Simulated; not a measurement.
A starting guess for AlTi₃S₆:

```
CELL_PARAMETERS angstrom
      5.92361     0.00000     0.00000
     -2.96181     5.13000     0.00000
      0.00000     0.00000     5.38347
ATOMIC_POSITIONS crystal
  S  0.33333 0.00000 0.74010
  S  0.66667 0.66667 0.74010
  S  0.00000 0.33333 0.74010
  Ti 0.00000 0.00000 0.00000
  Ti 0.33333 0.66667 0.00000
  Ti 0.66667 0.33333 0.00000
  S  0.33333 0.33333 0.25990
  S  0.66667 0.00000 0.25990
  S  0.00000 0.66667 0.25990
  Al 0.00000 0.00000 0.50000
```

Q: What pressure and largest force component does plane-wave PAW PBE+D3(BJ) find here?

A: 3.6 GPa and 0.46 eV/Å.

Q: Cell and atoms are relaxed under the start's symmetry. What changes?

A: The volume grows by 1.6 % and the energy changes by -38 meV/atom; space group P-31m. Structure at the end of this first relaxation, on a 7×7×6 k-mesh:
```
CELL_PARAMETERS angstrom
      5.78752     0.00000     0.00000
     -2.89376     5.01214     0.00000
      0.00000     0.00000     5.73163
ATOMIC_POSITIONS crystal
  S  0.33713 0.00000 0.73948
  S  0.66287 0.66287 0.73948
  S  0.00000 0.33713 0.73948
  Ti 0.00000 0.00000 0.00000
  Ti 0.33333 0.66667 0.00000
  Ti 0.66667 0.33333 0.00000
  S  0.33713 0.33713 0.26052
  S  0.66287 0.00000 0.26052
  S  0.00000 0.66287 0.26052
  Al 0.00000 0.00000 0.50000
```

A made-up cell: 1T-TiS₂ with Al put between its layers, one Al for three TiS₂ units; neither database checked (COD, Materials Project) lists it. Whether it is the stable phase at ambient conditions was not checked. The cell was relaxed with PBE+D3(BJ) under the symmetry of its start; whether a distortion lowers the energy is not shown. The run is not spin-polarised.

Potentials: the later of the program's two PAW sets.
